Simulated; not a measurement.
La2CuO4:
```
La2CuO4
1.0
    2.62946    -6.50937     0.00000
    2.62946     6.50937     0.00000
    0.00000     0.00000     5.45435
La Cu O
4 2 8
Direct
  0.36130   0.63870   0.98682
  0.63870   0.36130   0.01318
  0.13870   0.86130   0.48682
  0.86130   0.13870   0.51318
  0.00000   0.00000   0.00000
  0.50000   0.50000   0.50000
  0.26006   0.23994   0.75000
  0.73994   0.76006   0.25000
  0.23994   0.26006   0.25000
  0.76006   0.73994   0.75000
  0.81419   0.18581   0.94359
  0.18581   0.81419   0.05641
  0.68581   0.31419   0.44359
  0.31419   0.68581   0.55641
```

Relaxed with PBEsol. Special points in fractions of this cell's reciprocal vectors: Γ (0.000, 0.000, 0.000); Y (-0.500, 0.500, 0.000); C0 (-0.291, 0.709, 0.000); Σ0 (0.291, 0.291, 0.000); Z (0.000, 0.000, 0.500); A0 (0.291, 0.291, 0.500); E0 (-0.291, 0.709, 0.500); T (-0.500, 0.500, 0.500); S (0.000, 0.500, 0.000); R (0.000, 0.500, 0.500).

**Question.** List the band energies nearest the Fermi level at these points for the unnamed program at the PBEsol level (PAW).

**Answer.** In eV from the Fermi level; about four levels below and three above (degenerate sets whole), none deeper than 8.9 eV; points with the same levels are listed once.

```csv
k,below,above
Γ,-1.29 -1.06 -1.01 -0.63,2.06 2.11 2.13
Y,-1.19 -1.06 -0.94 -0.46,1.57 2.06 2.45
C0,-1.42 -0.78 -0.73 -0.22,0.65 2.53 2.79
Z,-1.45 -1.45 -0.98 -0.98,0.33 0.33 2.82 2.82
A0,-1.11 -1.11 -0.07 -0.07,2.93 2.93 3.09 3.09
T,-1.58 -1.58 -0.69 -0.69,0.31 0.31 2.82 2.82
S,-1.43 -1.43 -0.83 -0.83,0.22 0.22 2.75 2.75
R,-1.12 -1.12 -0.11 -0.11,2.97 2.97 3.08 3.08
```

Space group Cmce. The first step of the workflow began from a Materials Project structure, measured or hypothetical; the Crystallography Open Database files this formula in space group No. 64, but the cells were not matched. Its standing as an ambient phase is unchecked. The PBEsol relaxation kept the symmetry of its start; of distortions, only those at the zone centre were tested. The run is not spin-polarised. No Hubbard U is applied. Without spin polarisation and U, an open-shell compound can come out a false metal. Spin–orbit coupling is left out wherever it is not named.

Potentials: the later of the program's two PAW sets.
